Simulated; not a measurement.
The relaxed structure here is a generated cell of TiC: the first start was made by a random draw of sites in a space group, and the end was not matched to a known phase here, so it may be hypothetical. Known forms of TiC include space group No. 225.

The end point of a relaxation of TiC. Method: PBEsol (plane waves to 420 eV, PAW, scalar-relativistic).

```
CELL_PARAMETERS angstrom
      2.92437     0.00000     0.00000
      0.00000     3.13270     0.00000
      0.00000     0.00000     4.62498
ATOMIC_POSITIONS crystal
  C  0.50000 0.50000 0.65841
  C  0.50000 0.50000 0.34159
  Ti 0.00000 0.00000 0.50000
  Ti 0.00000 0.50000 0.00000
```

Task: Determine the symmetry and give the standard cell with its independent sites.

Result: Space group Pmmm (No. 47); a = 2.9244 Å, b = 3.1327 Å, c = 4.6250 Å, α = β = γ = 90.00°

```tsv
atom	site	symmetry	x	y	z
C	2t	mm2	0.5000	0.5000	0.3416
Ti	1c	mmm	0.0000	0.0000	0.5000
Ti	1e	mmm	0.0000	0.5000	0.0000
```

Task: Give the shortest distances between elements (the closest pairs, up to four, under 3.6 Å).

Result: C–C 1.47 Å; C–Ti 2.15 Å; Ti–Ti 2.79 Å.

Volume per atom: 10.59 Å³
Density: 4.69 g/cm³
Band gap: no gap (metallic)
Density of states at the Fermi level: about 0.34 states/eV/atom (0.05 eV Fermi–Dirac broadening, 16×15×10 k-mesh)

No spin polarisation in the result.

The run could not lose the symmetry of its start; a randomly shaken copy of 8 atoms returns to this structure.
